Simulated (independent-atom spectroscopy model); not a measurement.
# Br: photoelectron survey

Material: Br, density 4.074 g/cm³ (from a cell in the Crystallography Open Database). Simulated survey. Each area is atoms × Dirac-Hartree-Slater cross section × dipole angular factor (unpolarised light) × TPP-2M mean free path, with flat transmission and tabulated elemental binding energies, so there are no chemical shifts. The TPP-2M gap parameter is set to 0, which shortens the paths if the solid is an insulator. Listed are full shells bound by more than 14 eV, with kinetic energy above 150 eV and area above 1 % of the strongest (a doublet is listed only if both partners pass the cuts on binding and kinetic energy, and then whole if its stronger partner passes 1 %); Auger lines and the 2s levels of N, O and F are left out, and shallow levels are bands in real solids.

Conditions: photon energy 1486.7 eV, 54.7° between source and analyser.

```
binding energy (eV)  assignment  relative intensity
               27.0       Br 4s                 6.1
               69.0    Br 3d5/2                53.8
               70.0    Br 3d3/2                36.9
              182.0    Br 3p3/2               100.0
              189.0    Br 3p1/2                51.6
              257.0       Br 3s                44.7
```
